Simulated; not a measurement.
Cd started on a C site next to a C vacancy in diamond, 63 atoms, charge −1

Theory: DFT, PBEsol, PAW, plane waves.

Command:

```sh
dft run in.yaml --threads 2 --pin off --max-ram 30400MiB --runs-dir r --events-out ev --progress --plain --backend cuda --devices 0, --max-vram 18GiB
```

The input less its lattice and atoms (starting moments on atoms near the defect: 1 μB in all):

```yaml
crystal:
  symmetry: { detect: false }
kpoints:
  mp_grid: { grid: [1, 1, 1], shift: [0.25, 0.25, 0.25] }
hamiltonian:
  xc: pbesol
total_charge: -1
magnetization:
  spin_polarized: true
scf:
  occupations: { method: fermi_dirac, width: 0.01 }
relax:
  f_tol: 0.03
  max_steps: 80
  escape_saddle: false
  adjacent_minimum: "off"
output:
  forces: true
  eigenvalues: true
  populations: true
  charged_corrections: { epsilon: 5.7 }
```

Start:

```xyz
63
Lattice="7.1076 0.0000 0.0000 0.0000 7.1076 0.0000 0.0000 0.0000 7.1076" Properties=species:S:1:pos:R:3 pbc="T T T"
C     0.0033    7.0887    0.0187
C     7.1045    0.0151    3.5749
C     0.0006    3.5387    7.0559
C     0.0221    3.5772    3.5583
C     3.5463    7.0947    0.0285
C     3.5528    7.1012    3.5686
C     3.5347    3.5192    7.0874
C     0.8805    0.8929    0.9179
C     0.9152    0.8803    4.4376
C     0.9225    4.4391    0.8925
C     0.9067    4.4498    4.4436
C     4.4693    0.8985    0.8796
C     4.4484    0.8800    4.4180
C     4.4556    4.4312    0.8787
C     1.7953    1.7965    0.0134
C     1.8056    1.7824    3.5598
C     1.7817    5.3582    0.0057
C     1.7715    5.3326    3.5352
C     5.3452    1.8056    7.0827
C     5.3244    1.8070    3.4998
C     5.3044    5.3355    0.0131
C     5.3384    5.3308    3.5460
C     2.7326    2.6819    0.8818
C     2.6666    2.6584    4.4352
C     2.6401    6.2538    0.9166
C     2.6500    6.2405    4.4361
C     6.1956    2.6492    0.9386
C     6.2270    2.6490    4.4515
C     6.2464    6.2220    0.8868
C     6.2309    6.2205    4.4529
C     1.7484    7.1067    1.8186
C     1.7966    0.0232    5.3490
C     1.7590    3.5470    1.7808
C     1.7764    3.5896    5.3395
C     5.3334    7.1025    1.7980
C     5.3581    0.0100    5.3425
C     5.3524    3.5722    1.7639
C     5.3616    3.5403    5.3031
C     2.6644    0.8560    2.6348
C     2.6495    0.9273    6.2231
C     2.6278    4.4202    2.6814
C     2.6431    4.4489    6.2135
C     6.2047    0.9157    2.6932
C     6.2621    0.8659    6.1773
C     6.2535    4.4642    2.6869
C     6.1971    4.4268    6.2347
C     7.1053    1.7502    1.7993
C     7.0916    1.7528    5.3236
C     0.0063    5.3504    1.7725
C     0.0269    5.3577    5.3162
C     3.5441    1.7925    1.7487
C     3.5587    1.7778    5.3223
C     3.5462    5.3232    1.7884
C     3.5315    5.3429    5.2966
C     0.8710    2.6698    2.6988
C     0.8812    2.6737    6.1985
C     0.9305    6.2372    2.6571
C     0.8936    6.2506    6.2501
C     4.4789    2.6392    2.6366
C     4.4591    2.6948    6.1888
C     4.4339    6.2066    2.6460
C     4.4392    6.2227    6.1873
Cd    3.5655    3.5664    3.5495
```

Steps:

| step | energy less the first (eV) | largest force component (eV/Å) |
| --- | --- | --- |
| start | 0.000 | 20.935 |
| 1 | -12.585 | 9.300 |
| 2 | -15.762 | 4.807 |
| 3 | -17.041 | 1.558 |
| 4 | -17.385 | 0.193 |
| 5 | -17.392 | 0.052 |
| 6 | -17.392 | 0.013 |

A structure on the way, about -17.04 eV from the start:

```
C Cd
1.0
     7.10761    0.00000    0.00000
     0.00000    7.10761    0.00000
     0.00000    0.00000    7.10761
C Cd
62 1
Direct
  0.99985 0.99969 0.99930
  0.99896 0.99855 0.50018
  0.99918 0.50051 0.99787
  0.00084 0.50031 0.49963
  0.50069 0.99920 0.99858
  0.50013 0.00051 0.49980
  0.50039 0.50039 0.99951
  0.12594 0.12622 0.12547
  0.12335 0.12378 0.62463
  0.12350 0.62505 0.12270
  0.12364 0.62650 0.62491
  0.62470 0.12280 0.12245
  0.62551 0.12378 0.62426
  0.62586 0.62512 0.12375
  0.25069 0.25107 0.00174
  0.24923 0.24989 0.50342
  0.24788 0.75084 0.00086
  0.24410 0.75760 0.49771
  0.75067 0.24731 0.00022
  0.75732 0.24388 0.49619
  0.74844 0.74795 0.99645
  0.75450 0.75269 0.48552
  0.37788 0.37726 0.12677
  0.36099 0.36232 0.64549
  0.37494 0.87844 0.12209
  0.37156 0.87889 0.62631
  0.87909 0.37443 0.12084
  0.87823 0.37128 0.62529
  0.87457 0.87409 0.12270
  0.87228 0.87177 0.62259
  0.25066 0.00280 0.25039
  0.24741 0.00198 0.75042
  0.24945 0.50471 0.24899
  0.24499 0.49945 0.75540
  0.75096 0.00038 0.24723
  0.74858 0.99716 0.74820
  0.75747 0.49730 0.24360
  0.75537 0.48538 0.75315
  0.37719 0.12779 0.37623
  0.37440 0.12280 0.87789
  0.35949 0.64736 0.36188
  0.37173 0.62688 0.87720
  0.87933 0.12125 0.37439
  0.87447 0.12328 0.87359
  0.87844 0.62565 0.37081
  0.87226 0.62202 0.87118
  0.00235 0.25024 0.24990
  0.00125 0.24752 0.74996
  0.00145 0.75103 0.24690
  0.99717 0.74890 0.74855
  0.50488 0.24930 0.24828
  0.49859 0.24554 0.75516
  0.49835 0.75625 0.24529
  0.48556 0.75684 0.75505
  0.12740 0.37733 0.37616
  0.12228 0.37518 0.87783
  0.12211 0.87942 0.37419
  0.12359 0.87478 0.87446
  0.64859 0.35915 0.35932
  0.62608 0.37160 0.87658
  0.62592 0.87703 0.37146
  0.62207 0.87228 0.87205
  0.54926 0.54909 0.54802
```

End:

```
C Cd
1.0
     7.10761    0.00000    0.00000
     0.00000    7.10761    0.00000
     0.00000    0.00000    7.10761
C Cd
62 1
Cartesian
  7.0999 7.0995 7.0947
  7.1069 7.1063 3.5476
  7.1071 3.5524 7.1016
  0.0029 3.5509 3.5462
  3.5531 7.1066 7.1016
  3.5513 0.0023 3.5462
  3.5514 3.5510 7.1051
  0.8908 0.8903 0.8855
  0.8838 0.8834 4.4325
  0.8837 4.4373 0.8785
  0.8803 4.4389 4.4340
  4.4376 0.8832 0.8785
  4.4395 0.8799 4.4340
  4.4394 4.4388 0.8751
  1.7788 1.7783 0.0071
  1.7822 1.7818 3.5686
  1.7525 5.3298 0.0052
  1.7463 5.3603 3.5336
  5.3303 1.7521 0.0053
  5.3607 1.7459 3.5335
  5.3152 5.3148 7.0817
  5.3987 5.3979 3.4258
  2.6756 2.6750 0.8984
  2.5919 2.5917 4.5544
  2.6604 6.2378 0.8673
  2.6300 6.2440 4.4467
  6.2383 2.6600 0.8673
  6.2446 2.6294 4.4466
  6.2120 6.2115 0.8654
  6.2085 6.2079 4.4115
  1.7786 0.0120 1.7734
  1.7524 0.0102 5.3249
  1.7821 3.5735 1.7769
  1.7465 3.5386 5.3553
  5.3302 0.0099 1.7473
  5.3152 7.0865 5.3100
  5.3607 3.5382 1.7411
  5.3996 3.4303 5.3939
  2.6755 0.9032 2.6701
  2.6605 0.8722 6.2328
  2.5913 4.5595 2.5862
  2.6302 4.4516 6.2390
  6.2383 0.8720 2.6553
  6.2121 0.8701 6.2068
  6.2442 4.4512 2.6248
  6.2086 4.4163 6.2033
  0.0125 1.7781 1.7734
  0.0106 1.7520 5.3250
  0.0104 5.3298 1.7473
  7.0870 5.3147 5.3100
  3.5741 1.7817 1.7769
  3.5393 1.7462 5.3553
  3.5389 5.3602 1.7411
  3.4310 5.3989 5.3940
  0.9037 2.6750 2.6702
  0.8728 2.6600 6.2329
  0.8725 6.2378 2.6552
  0.8706 6.2116 6.2068
  4.5597 2.5910 2.5862
  4.4518 2.6297 6.2390
  4.4515 6.2436 2.6248
  4.4166 6.2081 6.2033
  3.9953 3.9949 3.9901
```

The run converged.

Time: 21 s of wall time on one NVIDIA H100 with 2 processor threads, on a host shared with other runs; peak host memory 1.1 GiB.

Task: How much energy did the relaxation gain, and which atom moved most?

Result: 17.39 eV in 6 steps, from a start with small random displacements; atom 63 (Cd) moved 0.75 Å, the median atom 0.05 Å (drift of the whole cell removed).

The moment started at 1 μB and ended at 1.0 μB; no other spin state is shown. The one k point has no symmetry partners, which can distort the end along one axis.
